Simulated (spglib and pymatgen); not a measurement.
# TiPt$_{3}$: one structure

```yaml
crystal:
  lattice:
    - [3.92453, 0.00000, 0.00000]
    - [0.00000, 3.92453, 0.00000]
    - [0.00000, 0.00000, 3.92453]
  atoms:
    - { symbol: Ti, position: [0.00000, 0.00000, 0.00000] }
    - { symbol: Pt, position: [0.50000, 0.50000, 0.00000] }
    - { symbol: Pt, position: [0.00000, 0.50000, 0.50000] }
    - { symbol: Pt, position: [0.50000, 0.00000, 0.50000] }
```

### Question
Give the reciprocal lattice vectors (with 2π) and the volume of the Brillouin zone.

### Answer
rows in 1/Å:
```
1.6010  0.0000  0.0000
0.0000  1.6010  0.0000
0.0000  0.0000  1.6010
```

Zone volume 4.104 Å⁻³.

### Question
How many irreducible k-points remain of a Γ-centred 9×9×9 mesh, with time reversal?

### Answer
35 of 729.

The structure is the DFT-relaxed one (GGA, GGA+U or r2SCAN) of Materials Project entry mp-12107. (spglib and pymatgen; tolerance 0.01 Å.)
